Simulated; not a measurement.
A run. Input:

Input:
```yaml
crystal:
  lattice:
    - [-1.883837888, 1.883837888, 9.5810838901]
    - [1.883837888, -1.883837888, 9.5810838901]
    - [1.883837888, 1.883837888, -9.5810838901]
  atoms:
    - { symbol: Ni, position: [0.5016718363, 0.5016718363, 0.0] }
    - { symbol: Ni, position: [0.9070326985, 0.4070326985, 0.5] }
    - { symbol: Ni, position: [0.4070326985, 0.9070326985, 0.5] }
    - { symbol: Ni, position: [0.0946342706, 0.5946342706, 0.5] }
    - { symbol: Ni, position: [0.5946342706, 0.0946342706, 0.5] }
    - { symbol: Ni, position: [0.8086636576, 0.8086636576, 0.0] }
    - { symbol: Sn, position: [0.0001782801, 0.0001782801, 0.0] }
    - { symbol: Te, position: [0.3176566553, 0.3176566553, 0.0] }
    - { symbol: Te, position: [0.6781056325, 0.6781056325, 0.0] }
kpoints:
  mp_grid: { grid: [15, 15, 15] }
hamiltonian:
  xc: r2scan
  pseudopotentials: { kind: paw }
scf:
  occupations: { method: gaussian, width: 0.05 }
relax:
  f_tol: 0.01
  max_steps: 60
  cell: { stress_tol: 0.015 }
output: { eigenvalues: true }
```

Output (shortened):

```
basis.fft_grid_basis auto: the FFT boxes are laid along the combinations [[1, 0, 1], [0, 1, 1], [0, 0, 1]] of the cell's own vectors, 3.768, 3.768 and 9.945 Å …
Pseudopotential: Ni, paw, valence charge 18
Pseudopotential: Sn, paw, valence charge 14
Pseudopotential: Te, paw, valence charge 16
Functional definition: r2SCAN
Crystal: 9 atoms, lattice volume = 136.007 Å³
Basis set: ecut = 500 eV, 3455 PW (Γ), FFT grids on a1+a3, a2+a3, a3, exchange–correlation on 120×120×300 points (64 copies of the dense FFT grid, shifted against one another)
Bands: 93, of which v1, the nominal top of the filled ones, is band 77 counted from 1 (76 counted from 0)
Symmetry: 8 space group operations
Space group: I4mm (ITA 107), of the structure as read, at distance tolerance 5.1e-5 Å
k-points: 288 of 3375 (time reversal used)
SCF iter   1: F=—  HF=-55100.965361 eV  |F-HF|=—  |Δ(HF+E_count)|=         —  Δρ=2.84e-2  dr2=1.23e0  dr2_τ=2.72e-1  ethr=1.77e-3  ⟨swp⟩=5.9  Hψ=100298  notcnv=0  defer=53
preconditioner: auto → LDOS
SCF iter   2: F=—  HF=-55101.407455 eV  |F-HF|=—  |Δ(HF+E_count)|=   4.42e-1  Δρ=2.46e-2  dr2=5.32e-1  dr2_τ=4.01e-3  ethr=7.98e-4  ⟨swp⟩=3.0  Hψ=42970  notcnv=0  defer=2833
SCF iter   3: F=—  HF=-55101.349613 eV  |F-HF|=—  |Δ(HF+E_count)|=   5.78e-2  Δρ=1.30e-2  dr2=1.46e-1  dr2_τ=7.71e-4  ethr=3.46e-4  ⟨swp⟩=3.0  Hψ=47259  notcnv=0  defer=2833
SCF iter   4: F=—  HF=-55101.331544 eV  |F-HF|=—  |Δ(HF+E_count)|=   1.81e-2  Δρ=3.93e-3  dr2=1.53e-2  dr2_τ=1.46e-4  ethr=9.46e-5  ⟨swp⟩=2.0  Hψ=37927  notcnv=0  defer=2819
SCF iter   5: F=—  HF=-55101.330070 eV  |F-HF|=—  |Δ(HF+E_count)|=   1.47e-3  Δρ=6.05e-4  dr2=4.34e-4  dr2_τ=1.42e-5  ethr=9.96e-6  ⟨swp⟩=2.0  Hψ=46275  notcnv=0  defer=2819
SCF iter   6: F=—  HF=-55101.330168 eV  |F-HF|=—  |Δ(HF+E_count)|=   9.78e-5  Δρ=4.02e-4  dr2=2.28e-4  dr2_τ=2.04e-6  ethr=2.82e-7  ⟨swp⟩=2.0  Hψ=43019  notcnv=0  defer=2819
SCF iter   7: F=—  HF=-55101.330170 eV  |F-HF|=—  |Δ(HF+E_count)|=   2.43e-6  Δρ=1.78e-4  dr2=4.15e-5  dr2_τ=3.26e-7  ethr=1.48e-7  ⟨swp⟩=2.0  Hψ=31899  notcnv=0  defer=2819
SCF iter   8: F=—  HF=-55101.330155 eV  |F-HF|=—  |Δ(HF+E_count)|=   1.47e-5  Δρ=1.10e-4  dr2=1.34e-5  dr2_τ=9.30e-8  ethr=2.69e-8  ⟨swp⟩=1.0  Hψ=23982  notcnv=0  defer=2819
SCF iter  11: F=-55101.330155 eV  HF=-55101.330155 eV  |F-HF|=1.33e-8  |Δ(HF+E_count)|=   3.22e-9  Δρ=5.39e-6  dr2=2.95e-8  dr2_τ=7.72e-10  ethr=6.49e-11  ⟨swp⟩=10.2  Hψ=132321  notcnv=0
SCF 1 converged in 11 iterations: F = -55101.330155 eV  dr2 = 2.95e-8
relax step   1: F+E_penalty+E_count = -55101.33015548 eV  Δ(F+E_penalty+E_count) = +0.000e0 eV  max|allowed force component| = 1.039e-2 eV/Å  Δτ_max = 0.0000 Å  P = -0.060 GPa  Ω = 136.007 Å³  (11 SCF iters, dr2 threshold 1.00e-7 eV, accepted)
Crystal: 9 atoms, lattice volume = 135.926 Å³
iter 1 solved again at ethr=6.23e-8 eV; its pass at ethr=3.10e-3 eV (dr2=9.60e-5 eV) is discarded
SCF iter   1: F=—  HF=-55101.330167 eV  |F-HF|=—  |Δ(HF+E_count)|=         —  Δρ=1.69e-4  dr2=9.64e-5  dr2_τ=7.98e-5  ethr=6.23e-8  ⟨swp⟩=2.0  Hψ=101372  notcnv=0
preconditioner: auto → LDOS
SCF iter   2: F=—  HF=-55101.330262 eV  |F-HF|=—  |Δ(HF+E_count)|=   9.46e-5  Δρ=2.30e-4  dr2=7.58e-5  dr2_τ=4.80e-7  ethr=6.23e-8  ⟨swp⟩=2.0  Hψ=37586  notcnv=0
SCF iter   3: F=—  HF=-55101.330251 eV  |F-HF|=—  |Δ(HF+E_count)|=   1.07e-5  Δρ=8.06e-5  dr2=5.30e-6  dr2_τ=5.01e-8  ethr=4.92e-8  ⟨swp⟩=2.0  Hψ=35970  notcnv=0
SCF iter   4: F=—  HF=-55101.330271 eV  |F-HF|=—  |Δ(HF+E_count)|=   1.94e-5  Δρ=2.42e-5  dr2=4.59e-7  dr2_τ=5.53e-9  ethr=3.44e-9  ⟨swp⟩=2.0  Hψ=36559  notcnv=0
SCF iter   5: F=—  HF=-55101.330271 eV  |F-HF|=—  |Δ(HF+E_count)|=   4.59e-8  Δρ=2.29e-5  dr2=5.41e-7  dr2_τ=2.87e-9  ethr=2.98e-10  ⟨swp⟩=2.0  Hψ=47838  notcnv=0
SCF iter   6: F=—  HF=-55101.330271 eV  |F-HF|=—  |Δ(HF+E_count)|=   3.00e-8  Δρ=4.38e-6  dr2=2.08e-8  dr2_τ=3.17e-10  ethr=2.98e-10  ⟨swp⟩=2.0  Hψ=30214  notcnv=0
SCF iter   7: F=-55101.330271 eV  HF=-55101.330271 eV  |F-HF|=3.51e-9  |Δ(HF+E_count)|=  5.02e-10  Δρ=2.13e-6  dr2=3.97e-9  dr2_τ=5.91e-11  ethr=1.33e-11  ⟨swp⟩=4.5  Hψ=97685  notcnv=0
SCF 2 converged in 7 iterations: F = -55101.330271 eV  dr2 = 3.97e-9
relax step   2: F+E_penalty+E_count = -55101.33027054 eV  Δ(F+E_penalty+E_count) = -1.151e-4 eV  max|allowed force component| = 6.203e-3 eV/Å  Δτ_max = 0.0011 Å  P = +0.000 GPa  Ω = 135.926 Å³  energy of the carried Pulay correction = +6.205e-5 eV  (7 SCF …
Crystal: 9 atoms, lattice volume = 135.916 Å³
iter 1 solved again at ethr=1.26e-8 eV; its pass at ethr=3.10e-3 eV (dr2=1.94e-5 eV) is discarded
SCF iter   1: F=—  HF=-55101.330267 eV  |F-HF|=—  |Δ(HF+E_count)|=         —  Δρ=1.09e-4  dr2=1.89e-5  dr2_τ=3.64e-5  ethr=1.26e-8  ⟨swp⟩=2.0  Hψ=98138  notcnv=0
preconditioner: auto → LDOS
SCF iter   2: F=—  HF=-55101.330305 eV  |F-HF|=—  |Δ(HF+E_count)|=   3.72e-5  Δρ=8.10e-5  dr2=1.42e-5  dr2_τ=2.43e-7  ethr=1.23e-8  ⟨swp⟩=2.0  Hψ=47839  notcnv=0
SCF iter   3: F=—  HF=-55101.330296 eV  |F-HF|=—  |Δ(HF+E_count)|=   8.62e-6  Δρ=3.34e-5  dr2=1.05e-6  dr2_τ=8.29e-9  ethr=9.19e-9  ⟨swp⟩=2.0  Hψ=37107  notcnv=0
SCF iter   4: F=—  HF=-55101.330288 eV  |F-HF|=—  |Δ(HF+E_count)|=   7.44e-6  Δρ=2.04e-5  dr2=4.00e-7  dr2_τ=3.21e-9  ethr=6.80e-10  ⟨swp⟩=2.0  Hψ=39121  notcnv=0
SCF iter   5: F=—  HF=-55101.330288 eV  |F-HF|=—  |Δ(HF+E_count)|=   3.67e-9  Δρ=9.78e-6  dr2=1.03e-7  dr2_τ=1.34e-9  ethr=2.60e-10  ⟨swp⟩=2.6  Hψ=43159  notcnv=0
SCF iter   6: F=—  HF=-55101.330288 eV  |F-HF|=—  |Δ(HF+E_count)|=   8.29e-9  Δρ=4.32e-6  dr2=1.55e-8  dr2_τ=1.63e-10  ethr=6.68e-11  ⟨swp⟩=2.0  Hψ=40698  notcnv=0
SCF iter   7: F=-55101.330288 eV  HF=-55101.330288 eV  |F-HF|=7.64e-10  |Δ(HF+E_count)|=   1.80e-9  Δρ=1.17e-6  dr2=1.08e-9  dr2_τ=2.46e-11  ethr=1.65e-12  ⟨swp⟩=3.8  Hψ=116623  notcnv=0
SCF 3 converged in 7 iterations: F = -55101.330288 eV  dr2 = 1.08e-9
relax step   3: F+E_penalty+E_count = -55101.33028847 eV  Δ(F+E_penalty+E_count) = -1.793e-5 eV  max|allowed force component| = 1.297e-3 eV/Å  Δτ_max = 0.0006 Å  P = +0.005 GPa  Ω = 135.916 Å³  energy of the carried Pulay correction = +6.929e-5 eV  (7 SCF …
Crystal: 9 atoms, lattice volume = 135.916 Å³
iter 1 solved again at ethr=7.37e-8 eV; its pass at ethr=3.10e-3 eV (dr2=1.13e-4 eV) is discarded
SCF iter   1: F=—  HF=-55101.330224 eV  |F-HF|=—  |Δ(HF+E_count)|=         —  Δρ=4.14e-5  dr2=4.53e-8  dr2_τ=5.05e-9  ethr=7.37e-8  ⟨swp⟩=4.0  Hψ=191889  notcnv=0
preconditioner: auto → LDOS
SCF iter   2: F=—  HF=-55101.330225 eV  |F-HF|=—  |Δ(HF+E_count)|=   1.14e-6  Δρ=6.92e-6  dr2=4.40e-8  dr2_τ=1.66e-10  ethr=2.94e-11  ⟨swp⟩=3.0  Hψ=59657  notcnv=0
SCF iter   3: F=—  HF=-55101.330225 eV  |F-HF|=—  |Δ(HF+E_count)|=  5.46e-10  Δρ=7.64e-6  dr2=4.58e-8  dr2_τ=2.62e-10  ethr=2.86e-11  ⟨swp⟩=2.0  Hψ=47946  notcnv=0
SCF iter   4: F=—  HF=-55101.330225 eV  |F-HF|=—  |Δ(HF+E_count)|=   6.19e-9  Δρ=1.80e-6  dr2=2.91e-9  dr2_τ=6.76e-11  ethr=2.86e-11  ⟨swp⟩=2.0  Hψ=34755  notcnv=0
SCF iter   5: F=—  HF=-55101.330225 eV  |F-HF|=—  |Δ(HF+E_count)|=  4.37e-11  Δρ=8.20e-7  dr2=7.15e-10  dr2_τ=4.31e-12  ethr=1.89e-12  ⟨swp⟩=2.0  Hψ=32681  notcnv=0
SCF iter   6: F=—  HF=-55101.330225 eV  |F-HF|=—  |Δ(HF+E_count)|=    0.00e0  Δρ=2.35e-7  dr2=4.85e-11  dr2_τ=7.46e-13  ethr=1.00e-12  ⟨swp⟩=1.0  Hψ=26784  notcnv=0
SCF iter   7: F=-55101.330225 eV  HF=-55101.330225 eV  |F-HF|=1.46e-11  |Δ(HF+E_count)|=  4.37e-11  Δρ=8.12e-8  dr2=7.28e-12  dr2_τ=7.67e-14  ethr=1.00e-12  ⟨swp⟩=5.3  Hψ=145823  notcnv=0
SCF 4 converged in 7 iterations: F = -55101.330225 eV  dr2 = 7.28e-12
relax step   4: F+E_penalty+E_count = -55101.33022494 eV  Δ(F+E_penalty+E_count) = +6.353e-5 eV  max|allowed force component| = 1.292e-3 eV/Å  Δτ_max = 0.0000 Å  P = +0.004 GPa  Ω = 135.916 Å³  stress off target by 1.17e-2 GPa  SCF on the basis re-selected at …
basis re-selected at this cell: Δ(F+E_penalty+E_count) = +6.353e-5 eV, ΔP = -0.001 GPa vs the last step
the relaxation is at rest under the 8 symmetry operations that the run kept from its start: a minimum is not shown …
SCF converged after 7 iterations
Free energy (F): -55101.330225 eV
Harris-Foulkes:  -55101.330225 eV  (|F-HF|=1.46e-11)
Internal energy: -55101.323690 eV  (E = F + TS)
E sigma→0 (E₀):  -55101.326958 eV
Entropy (-TS):   -0.006535 eV (-0.726 meV/atom)
Fermi energy:    15.901923 eV
--- Per-component energies (eV) ---
  E_band       = -2434.781002
  E_kinetic    = 2263.796865
  E_local      = -30409.064780  (includes V_loc(G=0)·N_el)
  E_nonlocal   = 3228.722646
  E_hartree    = 14013.745058
  E_xc         = -1076.987627
  E_vxc        = -1028.790159  (∫ρ·V_xc dr)
  E_paw        = -23440.833028  (= ΣΔE_a)
  E_vpaw       = -4588.750510  (= ΣTr[D̂ρ^β])
  E_aug_tail   = 0.001370  (compensation charges beyond the density's cutoff)
  E_vtau       = 71.813677  (kinetic-family band-sum trace: ∫τ·v_τ [+ j·A + Jᵃ·Aᵃ] dr)
  E_ewald      = -19680.208812
  E_core_change = -0.495381  (= ΣΔE_core)
  E_smearing   = -0.006535  (= −TS)
  E_closure    =  0.000000  (closes the sum)
  Σ components = -55101.330225   (vs F -55101.330225, Δ=0.00e0)
  [band-id]    e_kinetic+e_local+e_nonlocal+2·e_hartree+e_vxc+e_vpaw+e_augmentation_tail+e_vtau = -2434.780775   (vs E_band -2434.781002, Δ=2.26e-4)
--- Forces (eV/Å), atoms counted from 1 ---
  atom   1  Ni     0.00000000     0.00000000    -0.00127461
  atom   2  Ni     0.00000000     0.00000000     0.00075993
  atom   3  Ni     0.00000000     0.00000000     0.00075993
  atom   4  Ni     0.00000000     0.00000000     0.00122309
  atom   5  Ni     0.00000000     0.00000000     0.00122309
  atom   6  Ni     0.00000000     0.00000000    -0.00129252
  atom   7  Sn     0.00000000     0.00000000    -0.00027618
  atom   8  Te     0.00000000     0.00000000    -0.00030660
  atom   9  Te     0.00000000     0.00000000    -0.00081693
  max |Σ_I F_I| component: 7.78e-7 eV/Å
--- Stress (GPa, compression-positive) ---
        0.000653       0.000000       0.000000
        0.000000       0.000653       0.000000
        0.000000       0.000000       0.011681
  P = ⅓ Tr σ = 0.0043 GPa (0.043 kbar)
--- Band table (eV; the first three rows and the last of 288) ---
  k-point 0: bands = ["-90.9061", "-90.8967", "-90.7870", "-90.7775", "-90.6842", "-90.5160", "-49.9307", "-49.9307", "-49.9099", "-49.8974", "-49.8037", "-49.7899", "-49.7534", "-49.7534", "-49.6988", "-49.6988", "-49.6643", "-49.6643", "-49.6379", …
  k-point 1: bands = ["-90.9059", "-90.8969", "-90.7868", "-90.7777", "-90.6842", "-90.5160", "-49.9319", "-49.9290", "-49.9097", "-49.8977", "-49.8035", "-49.7903", "-49.7543", "-49.7515", "-49.7005", "-49.6977", "-49.6644", "-49.6642", "-49.6399", …
  k-point 2: bands = ["-90.9053", "-90.8975", "-90.7862", "-90.7783", "-90.6842", "-90.5160", "-49.9353", "-49.9243", "-49.9091", "-49.8986", "-49.8029", "-49.7914", "-49.7567", "-49.7460", "-49.7051", "-49.6946", "-49.6645", "-49.6640", "-49.6454", …
  k-point 287: bands = ["-90.9060", "-90.8968", "-90.7869", "-90.7776", "-90.6842", "-90.5160", "-49.9306", "-49.9305", "-49.9098", "-49.8976", "-49.8036", "-49.7900", "-49.7532", "-49.7531", "-49.6990", "-49.6989", "-49.6643", "-49.6643", "-49.6382", …
--- Relaxed structure (3 steps of the walk, 3 accepted, 1 SCFs on fresh bases) ---
  F+E_penalty+E_count = -55101.33022494 eV   max|allowed force component| = 1.292e-3 eV/Å   (the final SCF, on the basis selected at the relaxed cell)
  cell:  # Å, volume = 135.9164 Å³
    - [-1.8827665079788085, 1.8827665079788085, 9.5855903775805]
    - [1.8827665079788085, -1.8827665079788085, 9.5855903775805]
    - [1.8827665079788085, 1.8827665079788085, -9.5855903775805]
  atoms:
    - { symbol: Ni, position: [0.5016092389737393, 0.5016092389737393, 0.0] }
    - { symbol: Ni, position: [0.9070296008518212, 0.40702960085182116, 0.5] }
    - { symbol: Ni, position: [0.40702960085182116, 0.9070296008518212, 0.5] }
    - { symbol: Ni, position: [0.09464920426812909, 0.5946492042681291, 0.5] }
    - { symbol: Ni, position: [0.5946492042681291, 0.09464920426812909, 0.5] }
    - { symbol: Ni, position: [0.8086472485580052, 0.8086472485580052, 0.0] }
    - { symbol: Sn, position: [0.00021870260327409478, 0.00021870260327409478, 0.0] }
    - { symbol: Te, position: [0.3176038317272745, 0.3176038317272745, 0.0] }
    - { symbol: Te, position: [0.6781733678978057, 0.6781733678978057, 0.0] }
```

Cost: roughly 40 core-minutes on shared cores.

The workflow started from a Materials Project entry (that database holds measured and hypothetical structures alike); the Crystallography Open Database copy checked does not list it. Its standing as an ambient phase is unchecked. The r²SCAN relaxation kept the symmetry of its start; whether a distortion lowers the energy is not shown. The run is not spin-polarised. Spin–orbit coupling is left out wherever it is not named.

Potentials: the later of the program's two PAW sets.

The program is a plane-wave DFT code.
